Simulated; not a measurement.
SbSI (space group Pnma)

```xyz
12
Lattice="8.8836 0.0000 0.0000 0.0000 4.1100 0.0000 0.0000 0.0000 10.4939" Properties=species:S:1:pos:R:3 pbc="T T T"
Sb     5.3960     3.0825     3.9404
Sb     3.4876     1.0275     6.5535
Sb     7.9294     1.0275     9.1874
Sb     0.9542     3.0825     1.3065
S      7.5332     3.0825     0.4156
S      1.3505     1.0275    10.0784
S      5.7923     1.0275     5.6625
S      3.0913     3.0825     4.8314
I      0.1372     3.0825     7.1188
I      8.7464     1.0275     3.3752
I      4.3046     1.0275     1.8718
I      4.5790     3.0825     8.6221
```

The slice is a (100) plane (indices of the conventional cell) through the point (0.893, 0.250, 0.875) (fractional), spanned by u = [010] and v = [001] in vectors of this cell: u (4.11 Å) and v (10.49 Å, at 90° to u). It covers one period; positions are fractions (u, v).

Computed with r2SCAN (plane waves to 500 eV, PAW, scalar-relativistic). k mesh 3×7×3. Inside the PAW spheres the values are not all-electron values, and peaks at nuclei hang on which shells count as valence. SbSI was relaxed with its symmetry unable to fall. Spin-orbit coupling is left out, though I and Sb are heavy.

**Question.** Sketch the electron localisation function (ELF) on this plane as a map.

**Answer.** 
```
v \ u  0.00  0.12  0.25  0.38  0.50  0.62  0.75  0.88
-----  ----  ----  ----  ----  ----  ----  ----  ----
0.90   0.43  0.44  0.36  0.44  0.56  0.44  0.36  0.44
0.80   0.03  0.14  0.65  0.75  0.72  0.75  0.65  0.14
0.70   0.01  0.02  0.27  0.71  0.79  0.71  0.27  0.02
0.60   0.19  0.13  0.04  0.01  0.01  0.01  0.04  0.13
0.50   0.68  0.72  0.73  0.24  0.02  0.24  0.73  0.72
0.40   0.68  0.72  0.75  0.26  0.03  0.26  0.75  0.72
0.30   0.39  0.18  0.05  0.16  0.32  0.16  0.05  0.18
0.20   0.03  0.17  0.67  0.79  0.68  0.79  0.67  0.17
0.10   0.27  0.29  0.61  0.84  0.83  0.84  0.61  0.29
0.00      x  0.07  0.33  0.18  0.10  0.18  0.33  0.07
```

Values: electron localisation function (ELF). Points within 0.5 Å of a nucleus are blanked (x), as the pseudised field means little there.
